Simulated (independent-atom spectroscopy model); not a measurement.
## Angle-resolved photoemission from 30 nm MoSe₂ on GaN

Calculated: angle-resolved photoelectron peak ratio of a uniform film on a substrate, with effective attenuation lengths from TPP-2M inelastic mean free paths (nominal band gaps) corrected for elastic scattering by the single-scattering albedo, Dirac-Hartree-Slater cross sections, magic-angle geometry in the dipole approximation. Angles are from the surface normal. Film MoSe₂ (6.59 g/cm³) on GaN (6.15 g/cm³), photon energy 9251.7 eV, peaks Se 2s (film) and Ga 2s (substrate).

Attenuation lengths: 9.21 nm for the film peak in the film, 9.59 nm for the substrate peak in the film and 9.61 nm in the substrate.

The ratio is R = R∞·[1 − exp(−d/(L_f cos θ))]/exp(−d/(L_s cos θ)), with L_f and L_s the first two lengths and R∞ = 0.8928 the ratio of the bulk signals, which holds the third.

| emission angle (°) | film/substrate ratio |
| --- | --- |
| 0 | 19.6 |
| 10 | 20.6 |
| 20 | 24.2 |
| 30 | 32.4 |
| 40 | 52.3 |
| 45 | 73.9 |
| 50 | 115 |
| 55 | 208 |
